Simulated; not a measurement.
Below is a relaxed structure of CrCoSi. The cell was found from a structure generator's guess, not taken from experiment.

All numbers below come from DFT PBE, scalar-relativistic, plane waves, PAW. Cutoff 420 eV, Γ-centred mesh, Gaussian smearing, no spin polarisation.

```
Cr Co Si
1.0
     1.29144    0.74561    5.86738
    -1.29144    0.74561    5.86738
     0.00000   -1.49123    5.86738
Cr Co Si
1 1 1
Cartesian
  0.0000 0.0000 7.7985
  0.0000 0.0000 17.5714
  0.0000 0.0000 3.9743
```

The zero of energy is the elements' standard structures at the same level; no fitted shifts are applied.

Task: What space group does it have?

Result: R3m (No. 160). Conventional cell: a = 2.583 Å, c = 17.602 Å. Cr has 3 Co at 2.46 Å, 3 Si at 2.53 Å and 6 Cr at 2.58 Å; around Co lie 3 Si at 2.39 Å, 3 Cr at 2.46 Å and 6 Co at 2.58 Å; Si is surrounded by 3 Co at 2.39 Å, 3 Cr at 2.53 Å and 6 Si at 2.58 Å.

Task: How far does it lie from the elements in energy?

Result: −0.08 eV/atom. A negative formation energy is needed for stability but isn't enough: competing phases decide.

Task: Is it a metal?

Result: Yes, bands cross the Fermi level on the 24×24×24 mesh.

The last run used a 24×24×24 mesh for its 3-atom cell and Gaussian smearing of 0.10 eV. Trial moments died out on the coarse mesh, so the last step has no spin; another magnetic start might hold. This cell was reached by moving the atoms of another relaxed cell at random and relaxing again, last within the group found; it had no such test of its own.

Wall times with 3 atoms in the input, where recorded: PBE single point (2 runs), 1.6 to 9 s each; PBE cell relaxation, 3.2 min. They ran on one thread of Intel Xeon 6975P-C (Granite Rapids). Launch command: `dft run input.yaml --threads 1 --pin off --max-ram 2560MiB --backend cpu --events-out ev --progress --plain --runs-dir out`. Each time covers all that its run computed. The hosts were shared with other jobs. The program was a development build.
